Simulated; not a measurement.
ScOF (space group P4/nmm)

```xyz
6
Lattice="3.5356 0.0000 0.0000 0.0000 3.5356 0.0000 0.0000 0.0000 5.0278" Properties=species:S:1:pos:R:3 pbc="T T T"
Sc     1.7678     0.0000     3.5643
Sc     0.0000     1.7678     1.4635
O      0.0000     0.0000     2.5139
O      1.7678     1.7678     2.5139
F      1.7678     1.7678     0.0000
F      0.0000     0.0000     0.0000
```

The numbers are results of LDA (plane waves to 420 eV, PAW, scalar-relativistic), not measurements. DFPT wavenumbers on a 8×8×6 k mesh, in cm⁻¹; i marks imaginary ones, q is in fractions of the reciprocal vectors of the cell shown, and the three acoustic modes at Γ are left out. The non-analytic (LO-TO) term is not included, so polar modes at Γ have their transverse values. ScOF is run without spin polarisation. ScOF was relaxed with its symmetry unable to fall. The PAW data are the program's earlier set. This structure of ScOF comes from the Materials Project and wasn't matched to a measured cell, so whether it has been observed is unchecked.

Does any mode at Γ, X = (0.5, 0.0, 0.0), M = (0.5, 0.5, 0.0), Z = (0.0, 0.0, 0.5) come out imaginary?

Unstable at this level: the lowest mode is 124i cm⁻¹ at M = (0.5, 0.5, 0.0).

Predict the phonon wavenumbers at Γ, X = (0.5, 0.0, 0.0), M = (0.5, 0.5, 0.0), Z = (0.0, 0.0, 0.5).


| q | wavenumbers (cm⁻¹) |
|---|---|
| Γ | 84 (×2), 100, 203 (×2), 314, 363 (×2), 396 (×2), 419, 470, 606 (×2), 610 |
| X = (0.5, 0.0, 0.0) | 122 (×2), 179 (×2), 260 (×2), 269 (×2), 317 (×2), 351 (×2), 511 (×2), 513 (×2), 625 (×2) |
| M = (0.5, 0.5, 0.0) | 124i (×2), 117 (×2), 252 (×2), 267 (×2), 307 (×2), 387 (×2), 436 (×2), 479 (×2), 696 (×2) |
| Z = (0.0, 0.0, 0.5) | 57 (×2), 64 (×2), 203 (×2), 250, 309, 314, 345 (×2), 401, 409 (×2), 513, 606 (×2), 682 |
